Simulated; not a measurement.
Migration of Pb in TiAl

Theory: DFT PBE, scalar-relativistic, plane waves, PAW. Settings: 420 eV cutoff, 4×4×4 k-mesh, shifted by half a step, Gaussian smearing of 0.10 eV, no spin polarisation.

In a supercell of 16 host sites, Pb trades places with a neighbouring Ti vacancy, moving 1.82 Å between the relaxed ends. Climbing-image nudged elastic band at fixed cell with images 0 (start) to 4 (end), the path measured over all atoms, converged to 0.05 eV/Å; the order of the saddle wasn't checked, and the small cell leaves errors of about a tenth of an eV.

Spin-orbit coupling is left out, which matters for the bands and energies of heavy elements.

Start:

```yaml
crystal:
  lattice:
    - [0.00000, 5.64328, -4.07827]
    - [-5.64328, 0.00000, 4.07827]
    - [5.64328, 0.00000, 4.07827]
  atoms:
    - { symbol: Pb, position: [0.16089, 0.95544, 0.70544] }
    - { symbol: Ti, position: [0.27108, 0.25546, 0.51562] }
    - { symbol: Ti, position: [0.27108, 0.76562, 0.00546] }
    - { symbol: Ti, position: [0.75566, 0.50721, 0.74845] }
    - { symbol: Ti, position: [0.75566, 0.99845, 0.25721] }
    - { symbol: Ti, position: [0.26296, 0.50648, 0.25648] }
    - { symbol: Ti, position: [0.71531, 0.23266, 0.98266] }
    - { symbol: Al, position: [0.00230, 0.47101, 0.48184] }
    - { symbol: Al, position: [0.51204, 0.26349, 0.26400] }
    - { symbol: Al, position: [0.00230, 0.73184, 0.22101] }
    - { symbol: Al, position: [0.00230, 0.28129, 0.77046] }
    - { symbol: Al, position: [0.51204, 0.99855, 0.49804] }
    - { symbol: Al, position: [0.51204, 0.51400, 0.01349] }
    - { symbol: Al, position: [0.00230, 0.02046, 0.03129] }
    - { symbol: Al, position: [0.51204, 0.74804, 0.74855] }
```

Atom 1 jumps to (4.232, -0.908, 2.039) Å.

(1) Give the energy along the band and the structure at its top.

Answers

(1)
```tsv
image	path (Å)	E − E(0) (eV)	Pb x (Å)	Pb y (Å)	Pb z (Å)	force on Pb (eV/Å)
0	0.00	0.000	4.232	0.908	2.039	0.00
1	0.45	0.132	4.232	0.464	2.039	0.44
2	0.90	0.275	4.232	0.000	2.039	0.00
3	1.35	0.132	4.232	-0.464	2.039	0.44
4	1.80	0.000	4.232	-0.908	2.039	0.00
```

Barrier 0.28 eV. Image 2:
```yaml
crystal:
  lattice:
    - [0.00000, 5.64328, -4.07827]
    - [-5.64328, 0.00000, 4.07827]
    - [5.64328, 0.00000, 4.07827]
  atoms:
    - { symbol: Pb, position: [0.00000, 0.87500, 0.62500] }
    - { symbol: Ti, position: [0.26176, 0.24843, 0.51333] }
    - { symbol: Ti, position: [0.26176, 0.76333, 0.99843] }
    - { symbol: Ti, position: [0.73824, 0.50157, 0.73667] }
    - { symbol: Ti, position: [0.73824, 0.98667, 0.25157] }
    - { symbol: Ti, position: [0.28506, 0.51753, 0.26753] }
    - { symbol: Ti, position: [0.71494, 0.23247, 0.98247] }
    - { symbol: Al, position: [0.00000, 0.45954, 0.47279] }
    - { symbol: Al, position: [0.50000, 0.25010, 0.24990] }
    - { symbol: Al, position: [0.00000, 0.72279, 0.20954] }
    - { symbol: Al, position: [0.00000, 0.29046, 0.77721] }
    - { symbol: Al, position: [0.50000, 0.99990, 0.50010] }
    - { symbol: Al, position: [0.50000, 0.49990, 0.00010] }
    - { symbol: Al, position: [0.00000, 0.02721, 0.04046] }
    - { symbol: Al, position: [0.50000, 0.75010, 0.74990] }
```

Cost: 1 run of about 13 core-minutes, on Arm Neoverse V1 (shared hosts).